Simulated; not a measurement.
Formation energies at 0 K from the unnamed program at the r²SCAN level (PAW), against the elements in the same set-up, with no fitted corrections:

```json
[
 {"phase": "ScAg2, MoSi2 or CaC2 type", "ΔH_f (eV/atom)": "-0.307"},
 {"phase": "ScAg4, I4/m (Ag on 8h, Sc on 2a)", "ΔH_f (eV/atom)": "-0.196"}
]
```

Question: Is ScAg, CsCl type stable against these phases and the elements? Estimate its formation energy too.

Answer: Its ΔH_f is -0.289 eV/atom. The lowest competing mixture is 0.75 ScAg2 + 0.25 Sc (fractions of atoms) at -0.230 eV/atom, so it lies 58 meV/atom below it and is stable within this set. The full set behind this holds at least three quarters of the ordered compounds of these elements in the selection from the Crystallography Open Database that was checked; others could change the result.

Standing as an ambient phase not checked: ScAg, CsCl type; ScAg2, MoSi2 or CaC2 type; ScAg4, I4/m (Ag on 8h, Sc on 2a). All cells were relaxed under the symmetry of their starts (and spin orders); stability against distortions was not tested throughout. Rows with no word on spin ran without spin polarisation. Spin–orbit coupling is left out wherever it is not named.

Potentials: the later of the program's two PAW sets.

Formation energies count from the lowest solids of the elements computed at the same level, not from gases.
